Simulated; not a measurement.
# Data sheet: Co3RhC (DFT)

Co3RhC:
```
Co3RhC
1.0
    3.79323     0.00000     0.00000
    0.00000     3.79323     0.00000
    0.00000     0.00000     3.79323
Co Rh C
3 1 1
Direct
  0.50000   0.50000   0.00000
  0.00000   0.50000   0.50000
  0.50000   0.00000   0.50000
  0.00000   0.00000   0.00000
  0.50000   0.50000   0.50000
```
The run is spin-polarised; directions of the spins, atom by atom: ↑ ↑ ↑ ↑ 0.

Space group Pm-3m (No. 221), anti-perovskite; conventional cell a = b = c = 3.793 Å, α = β = γ = 90.00°.

Method: the unnamed program at the PBE level (PAW). Structure relaxed to zero pressure with the same functional. Other levels are named where they apply.

**Cell and energy**

- Volume per atom: 10.92 Å³
- Density: 8.88 g/cm³
- Formation energy from the elements (no fitted shifts): 0.23 eV/atom

**Electronic structure**

- Electronic character = metallic (no gap)
- Density of states at the Fermi level = 1.4 states/eV per atom (mean over ±0.08 eV)

**Magnetism**

* **Magnetic order**: ferromagnetic
* **Net moment**: 1.16 μB per atom

The start of the workflow was typed in or built on a structure type; neither database checked (COD, Materials Project) lists it. Whether it is the stable phase at ambient conditions was not checked. The cell was relaxed with PBE under the symmetry of its start; its stability against distortions is not shown here. The final state is ferromagnetic, chosen from 3 collinear starts compared on coarse meshes (ties went to the first, and starts can fall back to one state), not a proven ground state. Its formation energy is positive at this level, so the cell may be metastable or incomplete. The references are the lowest solids computed at this level, not always the standard phases. Scalar-relativistic: spin–orbit coupling is off unless named, which matters more the heavier the elements.

Potentials: the earlier of the program's two PAW sets.
